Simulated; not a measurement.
InP (wurtzite)

```yaml
crystal:
  lattice:
    - [4.14866, 0.00000, 0.00000]
    - [-2.07433, 3.59284, 0.00000]
    - [0.00000, 0.00000, 6.81004]
  atoms:
    - { symbol: In, position: [0.66667, 0.33333, 0.99989] }
    - { symbol: In, position: [0.33333, 0.66667, 0.49989] }
    - { symbol: P, position: [0.66667, 0.33333, 0.62531] }
    - { symbol: P, position: [0.33333, 0.66667, 0.12531] }
```

The slice is a (1 -1 0 0) plane (indices of the conventional cell) through the point (0.667, 0.333, 0.625) (fractional), spanned by u = [110] and v = [001] in vectors of this cell: u (4.15 Å) and v (6.81 Å, at 90° to u). It covers one period; positions are fractions (u, v).

These are PBEsol (plane waves to 420 eV, PAW, scalar-relativistic) values and carry that method's errors. k mesh 9×9×5. Inside the PAW spheres the values are not all-electron values, and peaks at nuclei hang on which shells count as valence. InP was placed on the wurtzite prototype; this polytype is metastable and is known from nanowires, while bulk InP at ambient conditions is zinc blende (space group No. 216). InP was relaxed with its symmetry unable to fall.

What is the ELF at the density minimum of the shortest In–P line in this plane (2.55 Å)?

0.4.

What is the valence density on the shortest In–P line in this plane (2.55 Å), at its minimum between the atoms?

0.44 e/Å³.


Sketch the electrostatic potential energy of an electron, from the cell's mean on this plane as a map.


```
|xxxxxxxx00445555444455554400xxxxxx|
|xxxxxxxx11555533222233555511xxxxxx|
|xxxxxx004455442211112244554400xxxx|
|xx00225566664422111122446666552200|
|5555667777665533222233556677776655|
|8888888888776655444455667788888888|
|9999999999887766666666778899999999|
|9999999999998888777788889999999999|
|9999999999999988888888999999999999|
|8899999999999988888888999999999999|
|7777888899998888777788889999888877|
|4444557788888877666677888888775544|
|0000114466777766555566777766441100|
|xxxxxx003355665555555566553300xxxx|
|xxxxxxxx00446666555566664400xxxxxx|
|xxxxxxxx00225566666666552200xxxxxx|
|xxxxxxxxxx2255777777775522xxxxxxxx|
|xxxxxxxxxx2266888888886622xxxxxxxx|
|xxxxxxxx00336688999988663300xxxxxx|
|xxxxxxxx00447788999988774400xxxxxx|
|xxxxxx003366889999999988663300xxxx|
|0000113366889999999999998866331100|
|1122445577889999999999998877554422|
|xx00114477889999999999998877441100|
|xxxxxx005588999999999999885500xxxx|
|xxxxxxxx22668899999999886622xxxxxx|
|xxxxxxxx00557788888888775500xxxxxx|
|xxxxxxxxxx4466666666666644xxxxxxxx|
```
Scale: ten equal steps from -1.00 (start of '0') to 7.60 (end of '9'), in the order '0123456789'. Values: electrostatic potential energy of an electron, from the cell's mean, in eV. The map has 17 points along u (two characters each, u = 0 at the left) and 28 along v (v = 0 in the bottom row). Points within 1 Å of a nucleus are blanked (x), as the pseudised field means little there. Values under -1 eV are set to -1. The zero, the cell's mean, hangs on the PAW cores.
